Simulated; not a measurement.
# Sensitivity of the gradients in NaSbF6 to the input

Cell: a structure deposited in the COD.

```cif
data_NaSbF6
_symmetry_space_group_name_H-M 'Pa-3'
_symmetry_Int_Tables_number 205
_cell_length_a 8.1800
_cell_length_b 8.1800
_cell_length_c 8.1800
_cell_angle_alpha 90.000
_cell_angle_beta 90.000
_cell_angle_gamma 90.000
loop_
_atom_site_label
_atom_site_type_symbol
_atom_site_symmetry_multiplicity
_atom_site_Wyckoff_symbol
_atom_site_fract_x
_atom_site_fract_y
_atom_site_fract_z
Na Na 4 b 0.5000 0.5000 0.5000
Sb Sb 4 a 0.0000 0.0000 0.0000
F F 24 d 0.9500 0.0500 0.2250
```

One atom of each set is listed.

Reference run. The numbers come from a DFT calculation (PBE, plane waves and PAW, scalar-relativistic, 420 eV cutoff, Γ-centred 3×3×3 k-points, Fermi–Dirac smearing 0.02 eV).

(1) The input is changed as follows: `basis.ecutrho_ratio`: not typed → 6; `scf.lower_state_search`: not typed → light. What happens to V_zz (10²¹ V/m²) and η?

Answers

(1) 

```json
{"site": "Na", "V_zz reference": "1.20", "η reference": "0.00", "V_zz changed": "1.20", "η changed": "0.00"}
{"site": "Sb", "V_zz reference": "2.78", "η reference": "0.00", "V_zz changed": "2.78", "η changed": "0.00"}
{"site": "F", "V_zz reference": "16.67", "η reference": "0.07", "V_zz changed": "16.70", "η changed": "0.07"}
```

The largest change of V_zz is on F, from 16.67 to 16.70. SCF iterations: 7 and 7.

On the reference run: The largest force is 0.5 eV/Å, so the atoms aren't at the calculated equilibrium and relaxing them would move these values. Without spin–orbit coupling (the program notes it for Sb) the gradients can shift by some per cent, and by up to a factor of two, as the program warns. With these PAW files V_zz is typically within 2 to 3 % of all-electron values, but misses above 10 % occur on Sb.

Of two timed runs behind this (inputs of 32 atoms), the shorter took 72 s of wall time and the longer 74 s, on one thread of Arm Neoverse N1. Launch command: `dft run input.yaml --threads 1 --pin off --max-ram 3072MiB --backend cpu --events-out ev --progress --plain --runs-dir out`. The hosts were shared, and the program was a development build.
